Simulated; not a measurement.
# Polymorphs of Ca₃Os

The calculation used DFT PBE, scalar-relativistic, plane waves, PAW. Settings: cutoff 420 eV, Γ-centred meshes spaced at most about 0.3 Å⁻¹, and about 0.25 Å⁻¹ or finer for metals (2π included), Gaussian smearing. No spin polarisation.

Energies over the elements count from the elements' standard structures at the same level, with no fitted energy shifts.

These are static total energies at zero pressure. Larger cells and other orderings weren't all tried, so the list isn't exhaustive. Spin–orbit coupling, which can matter for Os, is left out.

Invented guesses were relaxed alike, and ends that match in structure were merged. ΔE counts from the first row. Coordination counts all near atoms (those within 1.25 times the shortest distance at each site; a plus sign parts nearer from farther groups; a slash parts the counts of unlike sites). The ends were matched against large subsets of the Crystallography Open Database and the Materials Project, so a missing match doesn't prove that a structure is unreported.

```json
{"#": "1", "reached from": "RuBr3 type (P6_3/mcm)", "type and space group": "P6_3/mcm (No. 193)", "atoms": "8", "Å³/atom": "34.2", "coordination": "Ca 2, Os 2+6", "ΔE (meV/atom)": "0", "gap on mesh (eV)": "0.00", "in databases": "no match"}
{"#": "2", "reached from": "Ni3Sn (D0_19) type (P6_3/mmc)", "type and space group": "Ni3Sn (D0_19), P6_3/mmc (No. 194)", "atoms": "8", "Å³/atom": "26.4", "coordination": "Ca 12, Os 6+6", "ΔE (meV/atom)": "230", "gap on mesh (eV)": "0.00", "in databases": "no match"}
{"#": "3", "reached from": "Li3N type (P6/mmm)", "type and space group": "Li3N, P6/mmm (No. 191)", "atoms": "4", "Å³/atom": "33.6", "coordination": "Ca 2/6, Os 2+6", "ΔE (meV/atom)": "260", "gap on mesh (eV)": "0.00", "in databases": "no match"}
{"#": "4", "reached from": "MgPt3 type (P4/mmm), changed on relaxing", "type and space group": "Cu3Au (L1_2), Pm-3m (No. 221)", "atoms": "4", "Å³/atom": "25.8", "coordination": "Ca 12, Os 12", "ΔE (meV/atom)": "321", "gap on mesh (eV)": "0.00", "in databases": "no match"}
```

The lowest: Space group P6_3/mcm (No. 193), hexagonal, a = 7.866 Å, c = 5.102 Å. Ca has 2 Os at 2.91 Å and 6 Ca at 3.65–3.67 Å; around Os lie 2 Os at 2.55 Å and 6 Ca at 2.91 Å. Its energy over the elements is +0.18 eV/atom. The separate elements lie lower, so it is unstable against them. An observed structure of this formula, if there is one, may be missing.

```
CELL_PARAMETERS angstrom
7.86637 0.00000 0.00000
-3.93318 6.81247 0.00000
0.00000 0.00000 5.10198
ATOMIC_POSITIONS crystal
Ca 0.33237 0.33237 0.25000
Ca 0.00000 0.33237 0.75000
Ca 0.66763 0.00000 0.25000
Ca 0.66763 0.66763 0.75000
Ca 0.00000 0.66763 0.25000
Ca 0.33237 0.00000 0.75000
Os 0.00000 0.00000 0.00000
Os 0.00000 0.00000 0.50000
```

The second: Space group P6_3/mmc (No. 194), hexagonal, a = 6.998 Å, c = 4.979 Å. Ca is surrounded by 2 Os at 3.08 Å, 2 Ca at 3.15 Å, 4 Ca at 3.34 Å, 2 Os at 3.50 Å and 2 Ca at 3.85 Å; Os has 6 Ca at 3.08 Å and 6 Ca at 3.50 Å. Counting all near atoms, the first has Ca 2, Os 2+6 and the second has Ca 12, Os 6+6. Cells relaxed within their symmetry can be saddle points. Some structure types and database cells were kept out of the candidates from the start, so a known form may be missing.
